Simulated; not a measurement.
# Energy landscape near a Rb3Sr structure

These are results of DFT PBEsol, scalar-relativistic, plane waves, PAW, not measurements.

Cutoff 420 eV; k points 6×6×6 on the computed 4-atom cell (Γ-centred); Gaussian smearing, width 0.10 eV; no spin polarisation.

Reference cell:

```yaml
crystal:
  lattice:
    - [6.82864, 0.00000, 0.00000]
    - [0.00000, 6.82864, 0.00000]
    - [0.00000, 0.00000, 6.82864]
  atoms:
    - { symbol: Rb, position: [0.50000, 0.00000, 0.00000] }
    - { symbol: Rb, position: [0.00000, 0.50000, 0.00000] }
    - { symbol: Rb, position: [0.00000, 0.00000, 0.50000] }
    - { symbol: Sr, position: [0.50000, 0.50000, 0.50000] }
```

Each variant moves atoms of this cell by the vectors given, if any (Å), and then applies a symmetric strain (tensor components, Cartesian axes). The reference cell isn't relaxed at this level. Energies are per atom at zero smearing, counted from the lowest variant. Pressure is positive in compression.

1. strain (xx yy zz yz xz xy, %) 2.06 0.87 0.24 -0.45 -0.26 0.70; moves: Rb1 (0.008, -0.044, -0.029); Rb2 (-0.007, -0.055, -0.036); Rb3 (-0.005, 0.048, 0.034); Sr4 (0.004, 0.052, 0.031)
2. strain (xx yy zz yz xz xy, %) 3.54 3.54 3.54 0.00 0.00 0.00
3. strain (xx yy zz yz xz xy, %) -3.95 -3.95 -3.95 0.00 0.00 0.00
4. no strain; moves: Rb3 (-0.029, 0.082, -0.021)
5. strain (xx yy zz yz xz xy, %) 2.56 2.56 2.56 0.00 0.00 0.00

```
variant  ΔE (meV/atom) P (GPa) largest force (eV/Å) gap on mesh (eV) space group
      1            4.9    -0.30                  0.05                 0           P1
      2           19.4    -0.50                  0.00                 0        Pm-3m
      3            1.3     0.32                  0.00                 0        Pm-3m
      4            0.0    -0.21                  0.05                 0           P1
      5              ?        ?                     ?                 ?            ?
```

Give the withheld rows.

```json
{"variant": "5", "ΔE (meV/atom)": "12.2", "P (GPa)": "-0.43", "largest force (eV/Å)": "0.00", "gap on mesh (eV)": "0", "space group": "Pm-3m"}
```

Run times: 5 timed runs behind this (PBEsol single point; inputs of 4 atoms) took 4.4 to 34 s of wall time each (median 5.4 s), on one thread (processor not recorded). Launch command: `dft run input.yaml --threads 1 --pin off --max-ram 1331MiB --backend cpu --events-out ev --progress --plain --runs-dir out`. The program was a development build.
